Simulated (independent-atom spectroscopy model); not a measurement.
**X-ray reflectivity of Sc / Sn / Zr / GaN**

Calculated: specular X-ray reflectivity by Parratt recursion with Névot-Croce roughness and Henke factors; no beam divergence or background; θ is the grazing angle of incidence, not 2θ. Photon energy 6930.3 eV; layers from the top.

```
layer  density (g/cm³)  thickness (nm)  roughness of its top (nm)
   Sc             2.78            35.9                       0.64
   Sn             7.14            13.1                       0.63
   Zr             5.89            19.4                       0.48
  GaN             6.15       substrate                       0.37
```

(θ (°), log₁₀ R): (0.070, -0.02), (0.090, -0.03), (0.110, -0.04), (0.130, -0.05), (0.150, -0.06), (0.170, -0.07), (0.190, -0.08), (0.210, -0.10), (0.230, -0.13), (0.250, -0.18), (0.270, -0.31), (0.290, -0.85), (0.310, -0.73), (0.330, -0.53), (0.350, -0.93), (0.370, -1.36), (0.390, -0.78), (0.410, -0.75), (0.430, -1.09), (0.450, -1.81), (0.470, -1.64), (0.490, -1.32), (0.510, -1.38), (0.530, -1.72), (0.550, -2.35), (0.570, -4.05), (0.590, -2.64), (0.610, -2.13), (0.630, -2.00), (0.650, -2.07), (0.670, -2.30), (0.690, -2.87), (0.710, -3.16), (0.730, -2.47), (0.750, -2.25), (0.770, -2.32), (0.790, -2.61), (0.810, -3.19), (0.830, -4.60), (0.850, -3.31)

The reflectivity stays below one half from 0.27° on. Away from its ends the grid shows 6 minima deeper than 0.02 in log₁₀ R, and log₁₀ R is -3.3 at 0.85°. Above the critical angle this step would barely resolve the fastest fringes.
